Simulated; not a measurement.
# Computed scan of one atom of the cell: TaAs (NbAs type, space group I4_1md)

TaAs (NbAs type, space group I4_1md)

```yaml
crystal:
  lattice:
    - [-1.73159, 1.73159, 5.86738]
    - [1.73159, -1.73159, 5.86738]
    - [1.73159, 1.73159, -5.86738]
  atoms:
    - { symbol: Ta, position: [0.99912, 0.99912, 0.00000] }
    - { symbol: Ta, position: [0.74912, 0.24912, 0.50000] }
    - { symbol: As, position: [0.41688, 0.41688, 0.00000] }
    - { symbol: As, position: [0.16688, 0.66688, 0.50000] }
```

In each cell atom 3 (As, nearest neighbour Ta at 2.622 Å; its periodic images, 3.46 Å or more away, move with it) moves by s·(0.707, 0.707, 0.000) (along Cartesian [110]), the rest being held.

All values below come from PBE (plane waves to 420 eV, PAW, scalar-relativistic). k mesh 15×15×15 (Γ-centred), Fermi-Dirac smearing 0.05 eV. Energies are smeared free energies. Stress and pressure are positive under compression. Left out: 2 of 11 points, with atoms too close for the PAW data. With partly filled bands, energies and forces of such displacements shift with the k mesh and the smearing. F∥ is the force on the atom along that direction. F⊥ is the part of the force across the line. At this level the bands of TaAs touch or barely overlap. Spin-orbit coupling is left out, though Ta is heavy. TaAs is run without spin polarisation. TaAs was relaxed with its symmetry unable to fall. The PAW data are the program's earlier set. The zero of ΔE is the undisplaced structure.

```tsv
s (Å)	ΔE (eV/cell)	|F⊥| (eV/Å)	P (GPa)	F∥ (eV/Å)
-0.416	1.205	1.539	7.5	6.583
-0.312	0.636	0.902	4.1	4.428
-0.208	0.269	0.488	1.8	2.698
-0.104	0.065	0.207	0.4	1.265
0.000	0.000	0.000	0.0	0.000
0.104	0.065	0.207	0.4	-1.265
0.208	0.269	0.488	1.8	-2.698
0.312	0.636	0.902	4.1	-4.428
0.416	1.205	1.539	7.5	-6.583
```

Read from the data:

| Quantity | Value |
|---|---|
| Energy at s = 0.416 Å | 1205 meV/cell |
| Force along the line at s = -0.416 Å | 6.58 eV/Å |
| Symmetry of the curve | even: the same for both signs |
| Shape of the curve | a single well with its minimum at or next to zero displacement |
| Force constant k = d²E/ds² at s = 0 (finite differences) | 11.9 eV/Å² |
| Harmonic estimate at the end of the scan | ½ks² = 1029 meV/cell against the computed 1205 meV/cell, so the well is stiffer than harmonic there |

(For displaced atoms, the force is minus the slope of the energy, and its curvature is a force constant, which sets phonon frequencies.)
